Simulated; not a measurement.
Input file for the program:

Input:
```yaml
crystal:
  lattice:
    - [2.868158805, 0.0, 0.0]
    - [0.0, 4.64278218, 0.0]
    - [0.0, 0.0, 4.0384753987]
  atoms:
    - { symbol: B, position: [0.0, 0.8040598629, 0.3624975895] }
    - { symbol: B, position: [0.0, 0.1959401371, 0.3624975895] }
    - { symbol: B, position: [0.5, 0.6959401371, 0.6375024105] }
    - { symbol: B, position: [0.5, 0.3040598629, 0.6375024105] }
    - { symbol: Ru, position: [0.0, 0.0, 0.8465695004] }
    - { symbol: Ru, position: [0.5, 0.5, 0.1534304996] }
kpoints:
  mp_grid: { grid: [14, 9, 10] }
  band_path:
    path:
      - [[0.0, 0.0, 0.0], [0.5, 0.0, 0.0], [0.5, 0.5, 0.0], [0.0, 0.5, 0.0], [0.0, 0.0, 0.0], [0.0, 0.0, 0.5], [0.5, 0.0, 0.5], [0.5, 0.5, 0.5], [0.0, 0.5, 0.5], [0.0, 0.0, 0.5]]  # Γ-X-S-Y-Γ-Z-U-R-T-Z
      - [[0.5, 0.0, 0.0], [0.5, 0.0, 0.5]]  # X-U
      - [[0.0, 0.5, 0.0], [0.0, 0.5, 0.5]]  # Y-T
      - [[0.5, 0.5, 0.0], [0.5, 0.5, 0.5]]  # S-R
    npoints: 9
hamiltonian:
  xc: r2scan
  pseudopotentials: { kind: paw }
scf:
  n_extra_bands: 12
  convergence: { dr2_threshold: 0.0000000001 }
  occupations: { method: gaussian, width: 0.05 }
checkpoint: { write: metal.run }
output:
  forces: true
  stress: true
  eigenvalues: true
  cutoff_correction: 700 eV
  dos:
    e_range: [-15.0, 12.0]
    de: 0.05
    nscf_kmesh: { grid: [22, 14, 15] }
    projected: { site_lists: { cell: [B, Ru] } }
```

Output (shortened):

```
Pseudopotential: B, paw, valence charge 3
Pseudopotential: Ru, paw, valence charge 16
Functional definition: r2SCAN
Crystal: 6 atoms, lattice volume = 53.777 Å³
Basis set: ecut = 500 eV, 1357 PW (Γ), exchange–correlation on 96×144×120 points (64 copies of the dense FFT grid, shifted against one another)
Bands: 34, of which v1, the nominal top of the filled ones, is band 22 counted from 1 (21 counted from 0)
Symmetry: 8 space group operations
Space group: Pmmn (ITA 59), of the structure as read, at distance tolerance 3.8e-5 Å
k-points: 240 of 1260
SCF iter   1: F=—  HF=-12409.381140 eV  |F-HF|=—  |Δ(HF+E_count)|=         —  Δρ=1.24e-2  dr2=6.72e-2  dr2_τ=4.25e-1  ethr=1.77e-3  ⟨swp⟩=6.0  Hψ=34716  notcnv=0  defer=485
preconditioner: auto → Kerker (q_TF=auto, 2.639 Å⁻¹)
SCF iter   2: F=—  HF=-12409.496970 eV  |F-HF|=—  |Δ(HF+E_count)|=   1.16e-1  Δρ=6.93e-3  dr2=1.13e-2  dr2_τ=1.52e-3  ethr=1.53e-4  ⟨swp⟩=2.0  Hψ=14849  notcnv=0  defer=1471
SCF iter   3: F=—  HF=-12409.498038 eV  |F-HF|=—  |Δ(HF+E_count)|=   1.07e-3  Δρ=2.17e-3  dr2=1.60e-3  dr2_τ=1.90e-4  ethr=2.57e-5  ⟨swp⟩=2.1  Hψ=11985  notcnv=0  defer=1471
SCF iter   4: F=—  HF=-12409.498208 eV  |F-HF|=—  |Δ(HF+E_count)|=   1.70e-4  Δρ=4.10e-4  dr2=7.07e-5  dr2_τ=3.29e-6  ethr=3.63e-6  ⟨swp⟩=2.6  Hψ=10318  notcnv=0  defer=1471
SCF iter   5: F=—  HF=-12409.498236 eV  |F-HF|=—  |Δ(HF+E_count)|=   2.78e-5  Δρ=1.01e-4  dr2=6.09e-6  dr2_τ=2.08e-7  ethr=1.61e-7  ⟨swp⟩=2.4  Hψ=9940  notcnv=0  defer=1471
SCF iter   6: F=—  HF=-12409.498237 eV  |F-HF|=—  |Δ(HF+E_count)|=   1.69e-6  Δρ=2.26e-5  dr2=2.00e-7  dr2_τ=3.84e-8  ethr=1.38e-8  ⟨swp⟩=2.0  Hψ=9840  notcnv=0  defer=1471
SCF iter   7: F=—  HF=-12409.498237 eV  |F-HF|=—  |Δ(HF+E_count)|=   5.45e-7  Δρ=7.03e-6  dr2=2.45e-8  dr2_τ=1.65e-9  ethr=4.54e-10  ⟨swp⟩=2.1  Hψ=10827  notcnv=0  defer=1471
SCF iter   8: F=—  HF=-12409.498237 eV  |F-HF|=—  |Δ(HF+E_count)|=   3.34e-9  Δρ=2.17e-6  dr2=1.78e-9  dr2_τ=4.08e-10  ethr=5.57e-11  ⟨swp⟩=2.2  Hψ=9996  notcnv=0  defer=1471
SCF iter  10: F=-12409.498237 eV  HF=-12409.498237 eV  |F-HF|=3.64e-12  |Δ(HF+E_count)|=  6.91e-11  Δρ=1.61e-7  dr2=1.19e-11  dr2_τ=1.85e-12  ethr=1.00e-12  ⟨swp⟩=9.3  Hψ=37032  notcnv=0
SCF 1 converged in 10 iterations: F = -12409.498237 eV  dr2 = 1.19e-11
NSCF: frozen V_eff on 112 k-points
NSCF: frozen V_eff on 768 k-points
SCF converged after 10 iterations
Free energy (F): -12409.498237 eV
Harris-Foulkes:  -12409.498237 eV  (|F-HF|=3.64e-12)
Internal energy: -12409.496691 eV  (E = F + TS)
E sigma→0 (E₀):  -12409.497464 eV
Entropy (-TS):   -0.001546 eV (-0.258 meV/atom)
Estimated correction to a cutoff of 700 eV: -0.005056 eV
Fermi energy:    17.655388 eV
--- Per-component energies (eV) ---
  E_band       = -225.622335
  E_kinetic    = 1223.521013
  E_local      = -3400.296294  (includes V_loc(G=0)·N_el)
  E_nonlocal   = 729.224517
  E_hartree    = 1172.469422
  E_xc         = -495.702595
  E_vxc        = -701.392255  (∫ρ·V_xc dr)
  E_paw        = -7277.531590  (= ΣΔE_a)
  E_vpaw       = -467.137840  (= ΣTr[D̂ρ^β])
  E_aug_tail   = 0.000165  (compensation charges beyond the density's cutoff)
  E_vtau       = 45.519345  (kinetic-family band-sum trace: ∫τ·v_τ [+ j·A + Jᵃ·Aᵃ] dr)
  E_ewald      = -4360.485651
  E_core_change = -0.695679  (= ΣΔE_core)
  E_smearing   = -0.001546  (= −TS)
  E_closure    = 0.000000  (closes the sum)
  Σ components = -12409.498237   (vs F -12409.498237, Δ=0.00e0)
  [band-id]    e_kinetic+e_local+e_nonlocal+2·e_hartree+e_vxc+e_vpaw+e_augmentation_tail+e_vtau = -225.622504   (vs E_band -225.622335, Δ=-1.69e-4)
--- Forces (eV/Å), atoms counted from 1 ---
  atom   1  B      0.00000000     0.00000793     0.00049315
  atom   2  B      0.00000000    -0.00000793     0.00049315
  atom   3  B      0.00000000    -0.00000793    -0.00049315
  atom   4  B      0.00000000     0.00000793    -0.00049315
  atom   5  Ru     0.00000000     0.00000000     0.00024158
  atom   6  Ru     0.00000000     0.00000000    -0.00024158
  max |Σ_I F_I| component: 4.34e-19 eV/Å
--- Stress (GPa, compression-positive) ---
       -0.003778       0.000000       0.000000
        0.000000      -0.008949       0.000000
        0.000000       0.000000       0.016417
  P = ⅓ Tr σ = 0.0012 GPa (0.012 kbar)
--- Band table (eV; the first three rows and the last of 240) ---
  k-point 0: bands = ["-58.1055", "-58.0724", "-27.5875", "-27.5448", "-27.4001", "-27.1543", "-27.1022", "-27.0342", "2.8519", "7.2826", "8.0876", "10.5518", "11.0745", "12.2155", "13.0603", "13.5065", "13.5509", "14.1860", "14.5526", "15.3656", "15.7440", …
  k-point 1: bands = ["-58.1055", "-58.0724", "-27.5875", "-27.5467", "-27.3993", "-27.1551", "-27.1019", "-27.0345", "2.9387", "7.3718", "8.0082", "10.3965", "11.1039", "12.4228", "13.0615", "13.3414", "13.5618", "14.0250", "14.4637", "15.4674", "15.7724", …
  k-point 2: bands = ["-58.1052", "-58.0726", "-27.5871", "-27.5518", "-27.3972", "-27.1574", "-27.1009", "-27.0352", "3.1857", "7.5951", "7.8229", "9.9991", "11.1577", "12.9796", "13.0230", "13.0654", "13.6917", "13.7247", "14.1828", "15.5363", "15.7754", …
  k-point 239: bands = ["-58.0597", "-58.0597", "-27.5408", "-27.5408", "-27.4315", "-27.4315", "-27.2061", "-27.2061", "7.7503", "7.7503", "8.2109", "8.2109", "10.6475", "10.6475", "13.2196", "13.2196", "14.1605", "14.1605", "14.4810", "14.4810", "15.0437", …
```

Cost: about 3.0 core-minutes (a rough figure) on shared cores.

The workflow started from a Materials Project entry (that database holds measured and hypothetical structures alike); the Crystallography Open Database files this formula in space group No. 59, but the cells were not matched. Its standing as an ambient phase is unchecked. The cell was relaxed with r²SCAN under the symmetry of its start; its stability against distortions is not shown here. The run is not spin-polarised. Spin–orbit coupling is left out wherever it is not named.

Potentials: the later of the program's two PAW sets.

The program is a plane-wave DFT code.
